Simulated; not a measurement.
Ru:
```
Ru
1.0
    2.37915     0.00000     0.00000
    0.00000     2.37915     0.00000
    0.00000     0.00000    26.00000
Ru
1
Direct
  0.00000   0.00000   0.50000
```
Free-standing layer in the xy plane with vacuum along z and no interaction between images.

Relaxed with PBE.

Q: All from the unnamed program at the PBE level (PAW), unless another level is named. Give the electronic character.

A: metallic.

Q: Next, the work function?

A: 5.47 eV.

Q: What about the gap with spin–orbit coupling?

A: none.

Space group P4/mmm (flat square-type). The layer was typed in or built on a layer type; whether it exists free-standing was not checked. It is flat by the symmetry kept. The PBE relaxation kept the symmetry of its start; its stability against distortions is not shown here. The workflow began spin-polarised and lost its moments. The cell computed holds one magnetic atom, so no antiferromagnetic order was within reach. Spin–orbit coupling is left out wherever it is not named.

Potentials: the later of the program's two PAW sets.
